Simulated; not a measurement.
Al5W (space group P6_322)

```
Al5W
1.0
    4.87629     0.00000     0.00000
   -2.43815     4.22299     0.00000
    0.00000     0.00000     8.82658
Al W
10 2
Direct
  0.00000   0.00000   0.75000
  0.00000   0.00000   0.25000
  0.33333   0.66667   0.75000
  0.66667   0.33333   0.25000
  0.33823   0.33823   0.00000
  0.00000   0.33823   0.50000
  0.66177   0.00000   0.00000
  0.66177   0.66177   0.50000
  0.00000   0.66177   0.00000
  0.33823   0.00000   0.50000
  0.33333   0.66667   0.25000
  0.66667   0.33333   0.75000
```

The volume is varied about the relaxed value V₀ at fixed cell shape. The atoms relax within the cell's symmetry.

Method: PBEsol (plane waves to 420 eV, PAW, scalar-relativistic). k mesh 9×9×5 (Γ-centred), Fermi-Dirac smearing 0.05 eV. Energies are smeared free energies. Stress and pressure are positive under compression. With the shape held, the modulus is that of even scaling; a crystal free to change shape is softer. Al5W is run without spin polarisation. Al5W was relaxed with its symmetry unable to fall. Spin-orbit coupling is left out, though W is heavy. This structure of Al5W comes from the Materials Project and wasn't matched to a measured cell, so whether it has been observed is unchecked. ΔE is measured from the relaxed starting cell. The last digit holds for this mesh only.

| V (Å³/atom) | ΔE (meV/atom) |
|---|---|
| 12.723 | 216.4 |
| 13.208 | 130.0 |
| 13.693 | 68.8 |
| 14.177 | 28.8 |
| 14.662 | 6.8 |
| 15.147 | 0.0 |
| 15.631 | 6.1 |
| 16.116 | 23.1 |
| 16.601 | 49.3 |
| 17.086 | withheld |
| 17.570 | 123.7 |

Question: Fit a third-order Birch-Murnaghan form (E₀, V₀, B₀, B₀′ free) to the given rows and predict ΔE at V = 17.086.

Answer: Least squares on the 10 given rows: ΔE = E₀ + (9V₀B₀/16)·y²·[2 + (B₀′ − 4)y], y = (V₀/V)^(2/3) − 1, with V₀ = 15.148 Å³/atom, B₀ = 132.3 GPa (160.2 GPa = 1 eV/Å³; the term in eV is multiplied by 1000), B₀′ = 4.19, E₀ = 0.08 meV/atom; root-mean-square residual 0.11 meV/atom. At 17.086 the fit gives 83.2 meV/atom; the calculation gives 83.2 meV/atom, the same to the digits shown. For the pressure the fit gives -12.4 GPa against the computed -12.4 GPa.

(Under strain, the slope of the energy per volume gives the stress and its curvature an elastic modulus.)
